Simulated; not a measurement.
SrF2 (fluorite, space group No. 225) under volume change, r²SCAN in a plane-wave PAW code, scaled uniformly.

```csv
V (Å³/atom),E − E(relaxed) (meV/atom),P (GPa),gap on the k-mesh (eV)
14.724,36.3,8.72,8.14
15.209,15.2,5.31,7.95
15.695,3.6,2.43,7.77
16.180,0.0,0.00,7.60
16.666,3.2,-2.05,7.44
17.151,12.1,-3.78,7.29
17.636,25.8,-5.25,7.14
```

What does a third-order Birch–Murnaghan fit give for V₀, B₀ and B′?

V₀ = 16.18 Å³/atom, B₀ = 74.3 GPa, B′ = 4.6.

How does the gap respond to pressure near equilibrium?

dE_g/d ln V ≈ -5.5 eV, so dE_g/dP = −(dE_g/d ln V)/B₀ ≈ 74 meV/GPa (for the gap sampled on this mesh).

Space group Fm-3m (fluorite). The cell was relaxed with r²SCAN under the symmetry of its start; phonons on a q-mesh show no instability. Spin–orbit coupling is left out wherever it is not named.

Potentials: the later of the program's two PAW sets.
